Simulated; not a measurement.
**Settings compared: K2MnSbO6**

The input file (plane waves):

```yaml
crystal:
  lattice:
    - [0.0, 5.656401, 0.0]
    - [5.656401, 0.0, 0.0]
    - [2.8282, 2.8282, -4.114351]
  atoms:
    - { symbol: K, position: [0.258, 0.758, 0.484] }
    - { symbol: K, position: [0.758, 0.258, 0.484] }
    - { symbol: Sb, position: [0.001, 0.001, 0.998] }
    - { symbol: Mn, position: [0.496, 0.496, 0.008] }
    - { symbol: O, position: [0.767, 0.767, 0.466] }
    - { symbol: O, position: [0.232, 0.232, 0.536] }
    - { symbol: O, position: [0.263, 0.263, 0.956] }
    - { symbol: O, position: [0.263, 0.781, 0.956] }
    - { symbol: O, position: [0.781, 0.781, 0.956] }
    - { symbol: O, position: [0.781, 0.263, 0.956] }
  symmetry: { tolerance: 0.0003 }
kpoints:
  mp_grid: { grid: [5, 5, 5], shift: [0, 0, 0] }
magnetization:
  spin_polarized: false
scf:
  occupations: { method: fermi_dirac }
hamiltonian:
  pseudopotentials: { kind: paw }
  xc: pbesol
  hubbard:
    projectors: all-electron-ortho-atomic
    sites: [{ species: Mn, l: d, u_eff: 3.29 }]
basis:
  ecutwfc: 420
output:
  forces: true
  stress: true
  eigenvalues: true
```

Launch command:

```bash
dft run input.yaml --threads 1 --pin off --max-ram 2560MiB --backend cpu --events-out ev --progress --plain --runs-dir out
```

Origin of the cell: a known structure type with other elements, at an estimated volume, so it need not be a known compound.

The smearing width isn't typed, so it takes its default of 0.1 eV.

Output of this run (shortened):

```
K: projections on atomic orbitals take those of the free atom [Ne] 3s2 3p6 4s1, of charge +0.00 (hamiltonian.pseudopotentials.projection_atoms); the dataset's partial waves leave at most 2.3e […]
Sb: projections on atomic orbitals take those of the free atom [Kr] 4d10 5s2 5p3, of charge +0.00 (hamiltonian.pseudopotentials.projection_atoms); the dataset's partial waves leave at most 3. […]
Mn: projections on atomic orbitals take those of the free atom [Ne] 3s2 3p6 3d5 4s2, of charge +0.00 (hamiltonian.pseudopotentials.projection_atoms); the dataset's partial waves leave at most […]
O: projections on atomic orbitals take those of the free atom [He] 2s2 2p4, of charge +0.00 (hamiltonian.pseudopotentials.projection_atoms); the dataset's partial waves leave at most 1.9e-8 o […]
Pseudopotentials: kind: paw
Pseudopotential: K, paw, valence charge 9, recommended cutoff 420 eV (normal), K.paw
Pseudopotential: Sb, paw, valence charge 15, recommended cutoff 420 eV (normal), Sb.paw
Pseudopotential: Mn, paw, valence charge 15, recommended cutoff 420 eV (normal), Mn.paw
Pseudopotential: O, paw, valence charge 6, recommended cutoff 420 eV (normal), O.paw
Functional definition: PBEsol
  exchange = pbesol_x
  correlation = pbesol_c
Crystal: 10 atoms, lattice volume = 131.638 Å³
Basis set: ecut = 420 eV, 2621 PW (Γ), exchange–correlation on 80×80×80 points (8 copies of the dense FFT grid, shifted against one another)
[… 16 lines left out …]
Initial density: superposition of atomic densities (chi_scale 0.1, normalization cell, long waves of neutral atoms under a Hubbard term (reshape's long-wave potential 0.01 eV rms, cloud 2.69 Å wide))
Functional: x = pbesol(κ = 0.804, μ = 0.123457), c = pbesol(β = 0.046)
SCF iter   1: F=—  HF=-16679.136493 eV  Δρ=3.59e-1  dr2=2.11e2  defer=12
SCF iter   2: F=—  HF=-16712.643487 eV  Δρ=4.50e-1  dr2=2.78e2  defer=35
SCF iter   3: F=—  HF=-16680.878475 eV  Δρ=2.66e-1  dr2=9.61e1  defer=2
SCF iter   4: F=—  HF=-16668.110549 eV  Δρ=1.64e-1  dr2=4.31e1  defer=18
SCF iter   5: F=—  HF=-16673.514708 eV  Δρ=2.79e-1  dr2=1.24e2  defer=24  recentre
[… 9 lines left out …]
SCF iter  15: F=—  HF=-16666.416547 eV  Δρ=5.02e-4  dr2=3.69e-4  defer=25
SCF iter  16: F=—  HF=-16666.416535 eV  Δρ=1.42e-4  dr2=2.28e-5  defer=25
SCF iter  17: F=—  HF=-16666.416517 eV  Δρ=6.78e-5  dr2=4.22e-6  defer=25
SCF iter  18: F=—  HF=-16666.416517 eV  Δρ=2.71e-5  dr2=9.49e-7  defer=25
SCF iter  19: F=-16666.416517 eV  HF=-16666.416517 eV  Δρ=5.28e-6  dr2=3.31e-8
SCF 1 converged in 19 iterations: F = -16666.416517 eV  dr2 = 3.31e-8
SCF converged after 19 iterations
Free energy (F): -16666.416517 eV
Harris-Foulkes:  -16666.416517 eV  (|F-HF|=8.36e-9)
Internal energy: -16666.129930 eV  (E = F + TS)
E sigma→0 (E₀):  -16666.273223 eV
Entropy (-TS):   -0.286587 eV (-28.659 meV/atom)
Fermi energy:    6.725272 eV
--- Per-component energies (eV) ---
  E_band       = -692.779587
  E_kinetic    = 2057.355350
  E_local      = -7024.825206  (includes V_loc(G=0)·N_el)
  E_nonlocal   = 933.581217
  E_hartree    = 2770.758950
  E_xc         = -948.854058
  E_vxc        = -1123.042530  (∫ρ·V_xc dr)
  E_hubbard    = 2.843048  (on-site DFT+U / exact-exchange correction)
  E_vhub       = -2.986961  (the Hubbard potential's part of the band-sum identity)
  E_paw        = -8212.993888  (= ΣΔE_a)
  E_vpaw       = -1074.391260  (= ΣTr[D̂ρ^β])
  E_aug_tail   = 0.014401  (compensation charges beyond the density's cutoff)
  E_ewald      = -6244.938750
  E_core_change = 0.929005  (= ΣΔE_core)
  E_smearing   = -0.286587  (= −TS)
  Σ components = -16666.416517   (vs F -16666.416517, Δ=0.00e0)
--- Forces (eV/Å), atoms counted from 1 ---
[… 6 lines left out …]
  atom   7  O      2.428667     2.428667    -0.713796
  atom   8  O     -2.428667     2.428667    -0.713796
  atom   9  O     -2.428667    -2.428667    -0.713796
  atom  10  O      2.428667    -2.428667    -0.713796
  max |Σ_I F_I| component: 1.50e-5 eV/Å
--- Stress (GPa, compression-positive) ---
       -6.431886       0.000000       0.000000
        0.000000      -6.431886       0.000000
        0.000000       0.000000      -4.304612
  P = ⅓ Tr σ = -5.7228 GPa (-57.228 kbar)
Occupation matrices written to <dir>
```

The same input was run again with these changes:

1. `total_charge` default → 1
2. `crystal.symmetry` { tolerance: 0.0003 } → { detect: false }; `scf.n_extra_bands` default → 4; `hamiltonian.hubbard` { projectors: all-electron-ortho-atomic, sites: [{ species: Mn, l: d, u_eff: 3.29 }] } → { sites: [{ species: Mn, l: d, u_eff: 5.0 }], double_counting: fll }
3. `kpoints.mp_grid.grid` [5, 5, 5] → [0, 5, 5]; `scf.max_iter` default → 80

| run | end | SCF iterations | P (GPa) | max force component (eV/Å) | moment (μB) | ΔE(σ→0) (meV/atom) |
| --- | --- | --- | --- | --- | --- | --- |
| base | converged | 19 | -5.72 | 3.841 | – | 0 |
| 1 | converged | 23 | – | 3.948 | – | – |
| 2 | converged | 21 | -3.90 | 3.168 | – | – |
| 3 | input refused | 0 | – | – | – | – |

Energies are compared only where functional, datasets, charge and starting cell are the same.

Caveats of the base run: no spin polarisation, so a magnetic state may lie lower; no spin-orbit coupling, though heavy elements are present; the k mesh is coarse if the cell is a metal.

Run 1: charged cell with a uniform background, whose pressure depends on convention.

Time of the base run: 27 s on 1 thread of Intel(R) Xeon(R) 6975P-C (Granite Rapids), with other jobs on the host, peak memory 0.55 GiB, from the program's own first density.
